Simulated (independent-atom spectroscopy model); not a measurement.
**Angle-resolved photoemission from 0.71 nm Ag on Si**

Model calculation of the angle-resolved photoelectron peak ratio of a uniform film on a substrate, with effective attenuation lengths from TPP-2M inelastic mean free paths (nominal band gaps) corrected for elastic scattering by the single-scattering albedo, Dirac-Hartree-Slater cross sections, magic-angle geometry in the dipole approximation. Angles are from the surface normal. Film Ag (10.13 g/cm³) on Si (2.33 g/cm³), photon energy 1486.7 eV, peaks Ag 3d5/2 (film) and Si 2s (substrate).

Attenuation lengths: 1.27 nm for the film peak in the film, 1.48 nm for the substrate peak in the film and 2.75 nm in the substrate.

The ratio is R = R∞·[1 − exp(−d/(L_f cos θ))]/exp(−d/(L_s cos θ)), with L_f and L_s the first two lengths and R∞ = 5.759 the ratio of the bulk signals, which holds the third.

```
emission angle (°)  film/substrate ratio
                 0                  3.98
                10                  4.06
                20                  4.30
                30                  4.76
                40                  5.58
                45                  6.20
                50                  7.05
                55                  8.27
```
